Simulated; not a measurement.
GaB3Sb4 and its competing phases

Method: DFT PBE, scalar-relativistic, plane waves, PAW. Settings: cutoff 420 eV, Γ-centred meshes spaced at most about 0.3 Å⁻¹, and about 0.25 Å⁻¹ or finer for metals (2π included), Gaussian smearing. No spin polarisation.

Formation energies are uncorrected and refer to the elements' standard structures at the same level.

Temperature and zero-point effects are left out. These runs have no spin–orbit coupling, which can matter for Sb.

The competitors are the elements and 3 reference phases of this chemical system (from databases or known types: Ga3Sb, GaSb, GaSb3), relaxed at the same level; other known phases may be missing.

The candidate was reached from: Ga and B ordered on zinc blende sites.

```
Ga B Sb
1.0
     3.87658    0.00000    0.00000
     0.00000    3.91134    5.54929
     0.00000   -3.91134    5.54929
Ga B Sb
1 3 4
Cartesian
  1.9383 0.0000 5.5310
  0.0000 -1.9374 8.3307
  1.9383 0.0000 11.0786
  0.0000 1.9374 8.3307
  1.9383 2.0818 4.0792
  0.0000 0.0000 1.3796
  0.0000 0.0000 7.1346
  1.9383 -2.0818 4.0792
```

The lowest competing mixture at this composition:

```
phase      space group   source  share of atoms  ΔE_f (eV/atom)
    B                -  element          0.3750           0.000
   Sb                -  element          0.3750         -0.0015
 GaSb  F-43m (No. 216)      COD          0.2500          -0.166
```

The lowest database cell of Sb (-0.0015) lies slightly below the reference, hence the non-zero entry.

Question: What are the hull's energy here, the candidate's formation energy and its margin?

Answer: The hull lies at -0.042 eV/atom, the weighted sum of the last column. The candidate has 0.382 eV/atom, which is 0.42 eV/atom above it. The candidate matches no cell in the subsets of the Crystallography Open Database and the Materials Project at hand. The margin is far too high for a likely synthesis.
